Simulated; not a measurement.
Here is the system:

LiCl (rock salt, Fm-3m), a = 5.112 Å, b = 5.112 Å, c = 5.112 Å, α = 90.00°, β = 90.00°, γ = 90.00°; the cell used has 2 atoms.

This is the r²SCAN-relaxed structure.

Problem. All from plane-wave PAW r²SCAN, unless another level is named. Predict the Born charges (a third of the trace).

Solution. Li +1.17, Cl -1.17 e.

Problem. Next, the electronic dielectric constant ε∞ (DFPT)?

Solution. 2.83.

Problem. Give the Bader charges.

Solution. Li +0.91, Cl -0.91 e.

Problem. Next, the static dielectric constant ε0 (ions relaxed, cell fixed)?

Solution. 12.2.

Symmetry was held in the r²SCAN relaxation; phonons on a q-mesh show no instability.

Potentials: the later of the program's two PAW sets.
